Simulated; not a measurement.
A relaxation computed with an electronic-structure code, from input to last step.

```yaml
crystal:
  lattice:
    - [0.0, 4.9402209881, 4.9402209881]
    - [4.9402209881, 0.0, 4.9402209881]
    - [4.9402209881, 4.9402209881, 0.0]
  atoms:
    - { symbol: Ca, position: [0.0, 0.0, 0.0] }
    - { symbol: "Y", position: [0.5, 0.5, 0.5] }
    - { symbol: Mg, position: [0.24318, 0.24318, 0.75682] }
    - { symbol: Mg, position: [0.75682, 0.75682, 0.24318] }
    - { symbol: Mg, position: [0.75682, 0.24318, 0.24318] }
    - { symbol: Mg, position: [0.24318, 0.75682, 0.75682] }
    - { symbol: Mg, position: [0.24318, 0.75682, 0.24318] }
    - { symbol: Mg, position: [0.75682, 0.24318, 0.75682] }
basis:
  ecutwfc: 420
kpoints:
  mp_grid: { grid: [4, 4, 4] }
hamiltonian:
  xc: pbe
scf:
  occupations: { method: gaussian, width: 0.1 }
  lower_state_search: "off"
output:
  forces: true
  stress: true
  eigenvalues: true
relax:
  adjacent_minimum: "off"
  f_tol: 0.04
  max_steps: 70
  cell: { stress_tol: 0.4 }
```

```bash
dft run input.yaml --threads 1 --pin off --max-ram 2560MiB --backend cpu --events-out ev --progress --plain --runs-dir out
```

Theory: DFT PBE, scalar-relativistic, plane waves, PAW.

Of 10 frames 10 are shown, positions in Å and forces in eV/Å; the SCF threshold varies from step to step. Steps run on the plane waves of an earlier cell, with a Pulay correction in the pressure. The basis is chosen afresh for the last frame, the zero of the energies, and at times for earlier ones too; energy and pressure step there, also at an unchanged geometry. 

```xyz
8
Lattice="0.0000 4.9402 4.9402 4.9402 0.0000 4.9402 4.9402 4.9402 0.0000" Properties=species:S:1:pos:R:3:forces:R:3 pbc="T T T" step=1 free_energy_over_end_meV_per_atom=1097.14 pressure_GPa=16.70
Ca    0.0000    0.0000    0.0000    0.0000    0.0000    0.0000
Y     4.9402    4.9402    4.9402    0.0000    0.0000    0.0000
Mg    4.9402    4.9402    2.4027    0.0000    0.0000    0.5905
Mg    4.9402    4.9402    7.4777    0.0000    0.0000   -0.5905
Mg    2.4027    4.9402    4.9402    0.5905    0.0000    0.0000
Mg    7.4777    4.9402    4.9402   -0.5905    0.0000    0.0000
Mg    4.9402    2.4027    4.9402    0.0000    0.5905    0.0000
Mg    4.9402    7.4777    4.9402    0.0000   -0.5905    0.0000
8
Lattice="0.0000 5.1818 5.1818 5.1818 0.0000 5.1818 5.1818 5.1818 0.0000" Properties=species:S:1:pos:R:3:forces:R:3 pbc="T T T" step=2 free_energy_over_end_meV_per_atom=705.62 pressure_GPa=10.67
Ca    0.0000    0.0000    0.0000    0.0000    0.0000    0.0000
Y     5.1818    5.1818    5.1818    0.0000    0.0000    0.0000
Mg    5.1818    5.1818    2.5272    0.0000    0.0000    0.5088
Mg    5.1818    5.1818    7.8365    0.0000    0.0000   -0.5088
Mg    2.5272    5.1818    5.1818    0.5088    0.0000    0.0000
Mg    7.8365    5.1818    5.1818   -0.5088    0.0000    0.0000
Mg    5.1818    2.5272    5.1818    0.0000    0.5088    0.0000
Mg    5.1818    7.8365    5.1818    0.0000   -0.5088    0.0000
8
Lattice="0.0000 5.4226 5.4226 5.4226 0.0000 5.4226 5.4226 5.4226 0.0000" Properties=species:S:1:pos:R:3:forces:R:3 pbc="T T T" step=3 free_energy_over_end_meV_per_atom=423.56 pressure_GPa=6.80
Ca    0.0000    0.0000    0.0000    0.0000    0.0000    0.0000
Y     5.4226    5.4226    5.4226    0.0000    0.0000    0.0000
Mg    5.4226    5.4226    2.6828    0.0000    0.0000    0.2155
Mg    5.4226    5.4226    8.1625    0.0000    0.0000   -0.2155
Mg    2.6828    5.4226    5.4226    0.2155    0.0000    0.0000
Mg    8.1625    5.4226    5.4226   -0.2155    0.0000    0.0000
Mg    5.4226    2.6828    5.4226    0.0000    0.2155    0.0000
Mg    5.4226    8.1625    5.4226    0.0000   -0.2155    0.0000
8
Lattice="0.0000 5.6634 5.6634 5.6634 0.0000 5.6634 5.6634 5.6634 0.0000" Properties=species:S:1:pos:R:3:forces:R:3 pbc="T T T" step=4 free_energy_over_end_meV_per_atom=237.75 pressure_GPa=3.96
Ca    0.0000    0.0000    0.0000    0.0000    0.0000    0.0000
Y     5.6634    5.6634    5.6634    0.0000    0.0000    0.0000
Mg    5.6634    5.6634    2.8250    0.0000    0.0000    0.0976
Mg    5.6634    5.6634    8.5017    0.0000    0.0000   -0.0976
Mg    2.8250    5.6634    5.6634    0.0976    0.0000    0.0000
Mg    8.5017    5.6634    5.6634   -0.0976    0.0000    0.0000
Mg    5.6634    2.8250    5.6634    0.0000    0.0976    0.0000
Mg    5.6634    8.5017    5.6634    0.0000   -0.0976    0.0000
8
Lattice="0.0000 5.9042 5.9042 5.9042 0.0000 5.9042 5.9042 5.9042 0.0000" Properties=species:S:1:pos:R:3:forces:R:3 pbc="T T T" step=5 free_energy_over_end_meV_per_atom=131.97 pressure_GPa=1.69
Ca    0.0000    0.0000    0.0000    0.0000    0.0000    0.0000
Y     5.9042    5.9042    5.9042    0.0000    0.0000    0.0000
Mg    5.9042    5.9042    2.9637    0.0000    0.0000    0.0501
Mg    5.9042    5.9042    8.8447    0.0000    0.0000   -0.0501
Mg    2.9637    5.9042    5.9042    0.0501    0.0000    0.0000
Mg    8.8447    5.9042    5.9042   -0.0501    0.0000    0.0000
Mg    5.9042    2.9637    5.9042    0.0000    0.0501    0.0000
Mg    5.9042    8.8447    5.9042    0.0000   -0.0501    0.0000
8
Lattice="0.0000 6.1137 6.1137 6.1137 0.0000 6.1137 6.1137 6.1137 0.0000" Properties=species:S:1:pos:R:3:forces:R:3 pbc="T T T" step=6 free_energy_over_end_meV_per_atom=104.95 pressure_GPa=-0.18
Ca    0.0000    0.0000    0.0000    0.0000    0.0000    0.0000
Y     6.1137    6.1137    6.1137    0.0000    0.0000    0.0000
Mg    6.1137    6.1137    3.0878    0.0000    0.0000    0.0126
Mg    6.1137    6.1137    9.1396    0.0000    0.0000   -0.0126
Mg    3.0878    6.1137    6.1137    0.0126    0.0000    0.0000
Mg    9.1396    6.1137    6.1137   -0.0126    0.0000    0.0000
Mg    6.1137    3.0878    6.1137    0.0000    0.0126    0.0000
Mg    6.1137    9.1396    6.1137    0.0000   -0.0126    0.0000
8
Lattice="0.0000 6.1137 6.1137 6.1137 0.0000 6.1137 6.1137 6.1137 0.0000" Properties=species:S:1:pos:R:3:forces:R:3 pbc="T T T" step=7 free_energy_over_end_meV_per_atom=42.46 pressure_GPa=1.32
Ca    0.0000    0.0000    0.0000    0.0000    0.0000    0.0000
Y     6.1137    6.1137    6.1137    0.0000    0.0000    0.0000
Mg    6.1137    6.1137    3.0878    0.0000    0.0000    0.0134
Mg    6.1137    6.1137    9.1396    0.0000    0.0000   -0.0134
Mg    3.0878    6.1137    6.1137    0.0134    0.0000    0.0000
Mg    9.1396    6.1137    6.1137   -0.0134    0.0000    0.0000
Mg    6.1137    3.0878    6.1137    0.0000    0.0134    0.0000
Mg    6.1137    9.1396    6.1137    0.0000   -0.0134    0.0000
8
Lattice="0.0000 6.2705 6.2705 6.2705 0.0000 6.2705 6.2705 6.2705 0.0000" Properties=species:S:1:pos:R:3:forces:R:3 pbc="T T T" step=8 free_energy_over_end_meV_per_atom=14.56 pressure_GPa=0.70
Ca    0.0000    0.0000    0.0000    0.0000    0.0000    0.0000
Y     6.2705    6.2705    6.2705    0.0000    0.0000    0.0000
Mg    6.2705    6.2705    3.1791    0.0000    0.0000   -0.0002
Mg    6.2705    6.2705    9.3620    0.0000    0.0000    0.0002
Mg    3.1791    6.2705    6.2705   -0.0002    0.0000    0.0000
Mg    9.3620    6.2705    6.2705    0.0002    0.0000    0.0000
Mg    6.2705    3.1791    6.2705    0.0000   -0.0002    0.0000
Mg    6.2705    9.3620    6.2705    0.0000    0.0002    0.0000
8
Lattice="0.0000 6.5176 6.5176 6.5176 0.0000 6.5176 6.5176 6.5176 0.0000" Properties=species:S:1:pos:R:3:forces:R:3 pbc="T T T" step=9 free_energy_over_end_meV_per_atom=0.32 pressure_GPa=-0.04
Ca    0.0000    0.0000    0.0000    0.0000    0.0000    0.0000
Y     6.5176    6.5176    6.5176    0.0000    0.0000    0.0000
Mg    6.5176    6.5176    3.3202    0.0000    0.0000    0.0017
Mg    6.5176    6.5176    9.7150    0.0000    0.0000   -0.0017
Mg    3.3202    6.5176    6.5176    0.0017    0.0000    0.0000
Mg    9.7150    6.5176    6.5176   -0.0017    0.0000    0.0000
Mg    6.5176    3.3202    6.5176    0.0000    0.0017    0.0000
Mg    6.5176    9.7150    6.5176    0.0000   -0.0017    0.0000
8
Lattice="0.0000 6.5176 6.5176 6.5176 0.0000 6.5176 6.5176 6.5176 0.0000" Properties=species:S:1:pos:R:3:forces:R:3 pbc="T T T" step=10 free_energy_over_end_meV_per_atom=0.00 pressure_GPa=-0.03
Ca    0.0000    0.0000    0.0000    0.0000    0.0000    0.0000
Y     6.5176    6.5176    6.5176    0.0000    0.0000    0.0000
Mg    6.5176    6.5176    3.3202    0.0000    0.0000    0.0018
Mg    6.5176    6.5176    9.7150    0.0000    0.0000   -0.0018
Mg    3.3202    6.5176    6.5176    0.0018    0.0000    0.0000
Mg    9.7150    6.5176    6.5176   -0.0018    0.0000    0.0000
Mg    6.5176    3.3202    6.5176    0.0000    0.0018    0.0000
Mg    6.5176    9.7150    6.5176    0.0000   -0.0018    0.0000
```

The start puts this composition into another compound's structure type, which needn't suit it. The cell swells from 30.1 to 69.2 Å³ an atom, so the end can be far from any stable crystal. At the end the space group is Fm-3m (tolerance 0.05 Å).

Time: 87 s on 1 thread of Arm Neoverse V1, on a shared host, peak memory 0.71 GiB.

The k mesh is coarse.